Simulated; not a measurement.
A starting guess for HfN:

```yaml
crystal:
  lattice:
    - [4.21560, 0.00000, 0.00000]
    - [0.00000, 4.21560, 0.00000]
    - [0.00000, 0.00000, 4.21560]
  atoms:
    - { symbol: Hf, position: [0.00000, 0.50000, 0.50000] }
    - { symbol: Hf, position: [0.50000, 0.00000, 0.50000] }
    - { symbol: Hf, position: [0.50000, 0.50000, 0.00000] }
    - { symbol: N, position: [0.50000, 0.00000, 0.00000] }
    - { symbol: N, position: [0.00000, 0.50000, 0.00000] }
    - { symbol: N, position: [0.00000, 0.00000, 0.50000] }
```

What pressure does r²SCAN (plane waves, PAW) find here?

34.5 GPa.

Cell and atoms are relaxed under the start's symmetry. What changes?

The volume grows by 14.0 % and the energy changes by -169 meV/atom; space group Pm-3m. Structure at the end of this first relaxation, on a coarse k-mesh:
```yaml
crystal:
  lattice:
    - [4.40437, 0.00000, 0.00000]
    - [0.00000, 4.40437, 0.00000]
    - [0.00000, 0.00000, 4.40437]
  atoms:
    - { symbol: Hf, position: [0.00000, 0.50000, 0.50000] }
    - { symbol: Hf, position: [0.50000, 0.00000, 0.50000] }
    - { symbol: Hf, position: [0.50000, 0.50000, 0.00000] }
    - { symbol: N, position: [0.50000, 0.00000, 0.00000] }
    - { symbol: N, position: [0.00000, 0.50000, 0.00000] }
    - { symbol: N, position: [0.00000, 0.00000, 0.50000] }
```

The start of the workflow was typed in or built on a structure type; neither database checked (COD, Materials Project) lists it. It is not the phase usual at ambient conditions (space group No. 225). Symmetry was held in the r²SCAN relaxation; whether a distortion lowers the energy is not shown. The run is not spin-polarised. Scalar-relativistic: spin–orbit coupling is off unless named, which matters more the heavier the elements.

Potentials: the earlier of the program's two PAW sets. The files were generated under PBE; for other functionals the program regenerates the frozen cores, and for LDA and PBEsol the local potential too.
